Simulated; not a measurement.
Task: Each is relaxed and computed with plane-wave PAW PBEsol. Which is the only metal?
(A) MgNi3C, anti-perovskite
(B) MgTePb2O6, Fm-3m (Mg on 4a, Te on 4b, Pb on 8c, O on 24e)
(C) Mg2C, anti-fluorite
(D) NiCl2, R-3m (Ni on 3a, Cl on 6c)

Result: A, MgNi3C, anti-perovskite. MgNi3C: metal; Mg2C: gap 0.69 eV (indirect); NiCl2: gap 0.87 eV (indirect); MgTePb2O6: gap 2.55 eV (indirect). Spin orders computed, not proven ground states: NiCl2, R-3m (Ni on 3a, Cl on 6c) ferromagnetic. Constructed cells (a structure type filled with these elements, in neither database checked): Mg2C, anti-fluorite. Standing as an ambient phase not checked: MgNi3C, anti-perovskite; NiCl2, R-3m (Ni on 3a, Cl on 6c); MgTePb2O6, Fm-3m (Mg on 4a, Te on 4b, Pb on 8c, O on 24e). Began spin-polarised and lost the moments: MgNi3C, anti-perovskite. Weakly bound layers, chains or molecules computed without a dispersion correction, so cells and soft constants are ill determined: NiCl2, R-3m (Ni on 3a, Cl on 6c). All cells were relaxed under the symmetry of their starts (and spin orders); stability against distortions was not tested throughout. Spin–orbit coupling is left out wherever it is not named.

Potentials: the later of the program's two PAW sets.
